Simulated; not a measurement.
# Property card for TiSiB

TiSiB:
```xyz
6
Lattice="1.6544 -6.6342 0.0000 1.6544 6.6342 0.0000 0.0000 0.0000 3.0679" Properties=species:S:1:pos:R:3 pbc="T T T"
Si     1.6544    -2.6729     0.7670
Si     1.6544     2.6729     2.3009
B      1.6544     0.4148     2.3009
B      1.6544    -0.4148     0.7670
Ti     1.6544     5.3932     2.3009
Ti     1.6544    -5.3932     0.7670
```

Space group Cmcm (No. 63); conventional cell a = 3.3089 Å, b = 13.2685 Å, c = 3.0679 Å, α = 90.00°, β = 90.00°, γ = 90.00°.

Method: DFT-PBE with PAW potentials. The cell and atoms are relaxed at this level. Other levels are named where they apply.

Cell and energy:

```json
{
 "volume_per_atom": "11.22 Å³",
 "density": "4.28 g/cm³",
 "Formation energy from the elements (no fitted shifts)": "-670 meV/atom"
}
```

Electronic structure:

```json
{
  "electronic_character": "metallic (no gap)",
  "Density of states at the Fermi level": "0.40 states/eV per atom (mean over ±0.08 eV)"
}
```

The start of the workflow was typed in or built on a structure type; neither database checked (COD, Materials Project) lists it. Whether it is the stable phase at ambient conditions was not checked. The PBE relaxation kept the symmetry of its start; its stability against distortions is not shown here. The run is not spin-polarised. The references are the lowest solids computed at this level, not always the standard phases.

Potentials: the earlier of the program's two PAW sets.
